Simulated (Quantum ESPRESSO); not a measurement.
Sr2ZnMoO6, space group Fm-3m (No. 225):

```
MoSr2ZnO6
1.0
    0.00000     4.02324     4.02324
    4.02324     0.00000     4.02324
    4.02324     4.02324     0.00000
Sr Zn Mo O
2 1 1 6
Direct
  0.25000   0.25000   0.25000
  0.75000   0.75000   0.75000
  0.50000   0.50000   0.50000
  0.00000   0.00000   0.00000
  0.75898   0.24102   0.75898
  0.24102   0.75898   0.24102
  0.75898   0.24102   0.24102
  0.24102   0.75898   0.75898
  0.75898   0.75898   0.24102
  0.24102   0.24102   0.75898
```
The cell comes from the Materials Project (a computed structure). It is Sr2ZnMoO6 in Fm-3m; whether this form has been observed was not checked. Stability against distortions was not tested. Forces on the atoms reach 0.48 eV/Å at this level. The run has no spin polarisation.

```json
[
 {"site": "Sr", "Wyckoff letter": "c", "site symmetry": "-43m"},
 {"site": "Zn", "Wyckoff letter": "b", "site symmetry": "m-3m"},
 {"site": "Mo", "Wyckoff letter": "a", "site symmetry": "m-3m"},
 {"site": "O", "Wyckoff letter": "e", "site symmetry": "4mm"}
]
```

Cores are frozen. Against all-electron runs on small test molecules, this scheme's |Vzz| missed by −2 to +6 % on O.

### Question
Where does symmetry force the field gradient to vanish or to be axial, and what does a PBE PAW density (pw.x of a modified build of Quantum ESPRESSO, JTH datasets) with the all-electron reconstruction of Petrilli and co-workers give?

### Answer
```tsv
site	by symmetry	Vzz (a.u.)	η_Q
Sr	vanishes (cubic site)	0	–
Zn	vanishes (cubic site)	0	–
Mo	vanishes (cubic site)	0	–
O	axial, η = 0 (an axis of order 3 or more)	0.231	0.00
```
